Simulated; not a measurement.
A run. Input:

Input:
```yaml
crystal:
  lattice:
    - [-2.2243860029, 2.2243860029, 2.2243860029]
    - [2.2243860029, -2.2243860029, 2.2243860029]
    - [2.2243860029, 2.2243860029, -2.2243860029]
  atoms:
    - { symbol: C, position: [0.5, 0.0, 0.3114361594] }
    - { symbol: C, position: [0.6885638406, 0.5, 0.0] }
    - { symbol: C, position: [0.3114361594, 0.5, 0.0] }
    - { symbol: C, position: [0.0, 0.6885638406, 0.5] }
    - { symbol: C, position: [0.0, 0.3114361594, 0.5] }
    - { symbol: C, position: [0.5, 0.0, 0.6885638406] }
    - { symbol: C, position: [0.1885638406, 0.1885638406, 0.1885638406] }
    - { symbol: C, position: [0.8114361594, 0.8114361594, 0.8114361594] }
kpoints:
  mp_grid: { grid: [9, 9, 9] }
basis: { xc_grid: 2 }
hamiltonian:
  xc: pbesol
  pseudopotentials: { paw: { folder: ./paw }, kind: paw }
scf:
  occupations: { method: gaussian, width: 0.01 }
relax:
  f_tol: 0.002
  max_steps: 60
  cell: { stress_tol: 0.03 }
output: { eigenvalues: true }
```

Output (shortened):

```
Pseudopotential: C, paw, valence charge 4
Functional definition: PBEsol
Crystal: 8 atoms, lattice volume = 44.024 Å³
Basis set: ecut = 420 eV, 887 PW (Γ), exchange–correlation on 54×54×54 points (8 copies of the dense FFT grid, shifted against one another)
Bands: 24, of which v1, the nominal top of the filled ones, is band 16 counted from 1 (15 counted from 0)
Symmetry: 24 space group operations
Space group: Ia-3 (ITA 206), of the structure as read, at distance tolerance 3.5e-5 Å
k-points: 45 of 729
SCF iter   1: F=—  HF=-1969.682280 eV  |F-HF|=—  |Δ(HF+E_count)|=         —  Δρ=1.31e-1  dr2=4.83e0  ethr=3.10e-3  ⟨swp⟩=6.0  Hψ=5043  notcnv=0
preconditioner: auto → none
SCF iter   2: F=—  HF=-1968.092493 eV  |F-HF|=—  |Δ(HF+E_count)|=    1.59e0  Δρ=5.19e-2  dr2=6.06e-1  ethr=3.10e-3  ⟨swp⟩=2.1  Hψ=2422  notcnv=0  defer=101
SCF iter   3: F=—  HF=-1967.939662 eV  |F-HF|=—  |Δ(HF+E_count)|=   1.53e-1  Δρ=6.63e-3  dr2=6.18e-3  ethr=1.89e-3  ⟨swp⟩=3.0  Hψ=1958  notcnv=0  defer=101
SCF iter   4: F=—  HF=-1967.940142 eV  |F-HF|=—  |Δ(HF+E_count)|=   4.81e-4  Δρ=3.51e-4  dr2=1.65e-5  ethr=1.93e-5  ⟨swp⟩=2.0  Hψ=1248  notcnv=0  defer=101
SCF iter   5: F=—  HF=-1967.940163 eV  |F-HF|=—  |Δ(HF+E_count)|=   2.07e-5  Δρ=6.83e-5  dr2=5.02e-7  ethr=5.15e-8  ⟨swp⟩=2.0  Hψ=1799  notcnv=0  defer=101
SCF iter   6: F=-1967.940163 eV  HF=-1967.940163 eV  |F-HF|=1.24e-8  |Δ(HF+E_count)|=   5.37e-8  Δρ=1.72e-5  dr2=3.95e-8  ethr=3.13e-10  ⟨swp⟩=10.8  Hψ=4763  notcnv=0
SCF 1 converged in 6 iterations: F = -1967.940163 eV  dr2 = 3.95e-8
relax step   1: F+E_penalty+E_count = -1967.94016307 eV  Δ(F+E_penalty+E_count) = +0.000e0 eV  max|allowed force component| = 9.797e-5 eV/Å  Δτ_max = 0.0000 Å  P = +0.021 GPa  Ω = 44.024 Å³  (6 SCF iters, dr2 threshold 1.00e-7 eV, accepted)
Crystal: 8 atoms, lattice volume = 44.024 Å³
iter 1 solved again at ethr=1.55e-8 eV; its pass at ethr=3.10e-3 eV (dr2=4.96e-6 eV) is discarded
SCF iter   1: F=—  HF=-1967.940165 eV  |F-HF|=—  |Δ(HF+E_count)|=         —  Δρ=1.72e-5  dr2=3.94e-8  ethr=1.55e-8  ⟨swp⟩=3.5  Hψ=8708  notcnv=0
preconditioner: auto → none
SCF iter   2: F=—  HF=-1967.940163 eV  |F-HF|=—  |Δ(HF+E_count)|=   1.83e-6  Δρ=8.16e-6  dr2=8.17e-9  ethr=1.23e-10  ⟨swp⟩=2.0  Hψ=1241  notcnv=0
SCF iter   3: F=-1967.940163 eV  HF=-1967.940163 eV  |F-HF|=8.87e-12  |Δ(HF+E_count)|=   2.02e-9  Δρ=3.68e-7  dr2=2.16e-11  ethr=1.00e-12  ⟨swp⟩=6.0  Hψ=4977  notcnv=0
SCF 2 converged in 3 iterations: F = -1967.940163 eV  dr2 = 2.16e-11
relax step   2: F+E_penalty+E_count = -1967.94016308 eV  Δ(F+E_penalty+E_count) = -1.705e-9 eV  max|allowed force component| = 7.163e-5 eV/Å  Δτ_max = 0.0000 Å  P = +0.021 GPa  Ω = 44.024 Å³  stress off target by 2.08e-2 GPa  SCF on the basis re-selected at …
basis re-selected at this cell: Δ(F+E_penalty+E_count) = -1.705e-9 eV, ΔP =  0.000 GPa vs the last step
the relaxation is at rest under the 24 symmetry operations that the run kept from its start: a minimum is not shown …
SCF converged after 3 iterations
Stability not checked: this state was not tested for a lower state beside it, because too few of the mixer's solves of this state at the end of the SCF gave a …
Free energy (F): -1967.940163 eV
Harris-Foulkes:  -1967.940163 eV  (|F-HF|=8.87e-12)
Internal energy: -1967.940163 eV  (E = F + TS)
E sigma→0 (E₀):  -1967.940163 eV
Fermi energy:    15.068293 eV
--- Per-component energies (eV) ---
  E_band       = 161.158092
  E_kinetic    = 711.326096
  E_local      = -373.836812  (includes V_loc(G=0)·N_el)
  E_nonlocal   = 185.300894
  E_hartree    = 83.896293
  E_xc         = -378.113427
  E_vxc        = -468.397403  (∫ρ·V_xc dr)
  E_paw        = -767.408428  (= ΣΔE_a)
  E_vpaw       = -61.027436  (= ΣTr[D̂ρ^β])
  E_aug_tail   = 0.000132  (compensation charges beyond the density's cutoff)
  E_ewald      = -1429.273715
  E_core_change = 0.168804  (= ΣΔE_core)
  E_smearing   =  0.000000  (= −TS)
  E_closure    =  0.000000  (closes the sum)
  Σ components = -1967.940163   (vs F -1967.940163, Δ=0.00e0)
  [band-id]    e_kinetic+e_local+e_nonlocal+2·e_hartree+e_vxc+e_vpaw+e_augmentation_tail = 161.158057   (vs E_band 161.158092, Δ=-3.49e-5)
--- Forces (eV/Å), atoms counted from 1 ---
  atom   1  C     -0.00007163    -0.00007163     0.00007163
  atom   2  C     -0.00007163     0.00007163     0.00007163
  atom   3  C      0.00007163    -0.00007163    -0.00007163
  atom   4  C      0.00007163    -0.00007163     0.00007163
  atom   5  C     -0.00007163     0.00007163    -0.00007163
  atom   6  C      0.00007163     0.00007163    -0.00007163
  atom   7  C      0.00007163     0.00007163     0.00007163
  atom   8  C     -0.00007163    -0.00007163    -0.00007163
  max |Σ_I F_I| component: 9.60e-17 eV/Å
--- Stress (GPa, compression-positive) ---
        0.020794       0.000000       0.000000
        0.000000       0.020794       0.000000
        0.000000       0.000000       0.020794
  P = ⅓ Tr σ = 0.0208 GPa (0.208 kbar)
--- Band table (eV; the first three rows and the last of 45) ---
  k-point 0: bands = ["-7.9813", "1.3535", "1.3535", "1.3535", "2.8594", "3.8475", "3.8475", "3.8475", "4.3404", "4.3404", "6.9840", "6.9840", "6.9840", "11.2116", "11.7418", "11.7418", "19.2349", "19.2349", "19.2349", "22.1948", "22.1948", "22.1948", "25.9187", "25.9187"]
  k-point 1: bands = ["-7.8333", "0.4882", "0.9816", "0.9883", "3.0083", "3.5406", "4.0261", "4.2274", "4.4468", "4.7419", "7.4576", "7.5203", "7.8475", "10.8803", "11.2102", "11.6783", "19.1896", "19.3215", "19.7731", "21.6136", "21.8706", "22.1036", "25.6035", "25.9867"]
  k-point 2: bands = ["-7.3905", "-1.1523", "0.3810", "0.3848", "2.7996", "2.9772", "4.3943", "4.5193", "5.7276", "5.8245", "8.4096", "8.6981", "9.4906", "9.8816", "10.0228", "11.7681", "18.8327", "19.0441", "20.4012", "20.8605", "21.8008", "21.9870", "24.3288", "24.6743"]
  k-point 44: bands = ["-3.5828", "-3.0051", "-3.0047", "-0.5804", "-0.5787", "-0.0151", "4.8377", "7.2993", "7.3098", "7.9319", "9.6747", "9.9606", "10.0649", "13.5245", "13.7600", "13.7650", "16.3716", "20.6937", "21.2738", "21.4233", "21.6381", "21.9148", …
--- Relaxed structure (1 steps of the walk, 1 accepted, 1 SCFs on fresh bases) ---
  F+E_penalty+E_count = -1967.94016308 eV   max|allowed force component| = 7.163e-5 eV/Å   (the final SCF, on the basis selected at the relaxed cell)
  cell:  # Å, volume = 44.0241 Å³
    - [-2.2243860029, 2.2243860029, 2.2243860029]
    - [2.2243860029, -2.2243860029, 2.2243860029]
    - [2.2243860029, 2.2243860029, -2.2243860029]
  atoms:
    - { symbol: C, position: [0.49999999999999994, 0.0, 0.31143615939999997] }
    - { symbol: C, position: [0.6885638406, 0.49999999999999994, 0.0] }
    - { symbol: C, position: [0.31143615939999997, 0.49999999999999994, 0.0] }
    - { symbol: C, position: [0.0, 0.6885638406, 0.49999999999999994] }
    - { symbol: C, position: [0.0, 0.31143615939999997, 0.49999999999999994] }
    - { symbol: C, position: [0.49999999999999994, 0.0, 0.6885638406] }
    - { symbol: C, position: [0.1885638406, 0.1885638406, 0.1885638406] }
    - { symbol: C, position: [0.8114361593999999, 0.8114361593999999, 0.8114361593999999] }
```

Cost: very roughly 10 core-seconds on shared cores.

The start of the workflow was typed in or built on a structure type; neither database checked (COD, Materials Project) lists it. It is not the phase usual at ambient conditions (space group No. 194, 227). The PBEsol relaxation kept the symmetry of its start; its stability against distortions is not shown here.

Potentials: the earlier of the program's two PAW sets. The files were generated under PBE; for other functionals the program regenerates the frozen cores, and for LDA and PBEsol the local potential too.

The program is a plane-wave DFT code.
